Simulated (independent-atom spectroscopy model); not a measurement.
## Er₂Co₃Ge₅: ion backscattering

Material: Er₂Co₃Ge₅, density 9.205 g/cm³ (from a DFT-relaxed cell). Calculated for a thin film: kinematic factor at the mean atomic weight, Rutherford cross section in the laboratory frame with L'Ecuyer screening, area = atoms × cross section. Energy loss, isotope splitting and nuclear resonances are left out, resolution is ideal, and atoms about as light as the ion give no peak.

Conditions: 3 MeV ⁷Li ions, scattering angle 150°.

```
energy (keV)  assignment  relative intensity  kinematic factor  cross section (b/sr)
        1920          Co                23.4            0.6398                  1.05
        2089          Ge                55.1            0.6965                  1.49
        2565          Er               100.0            0.8550                  6.77
```
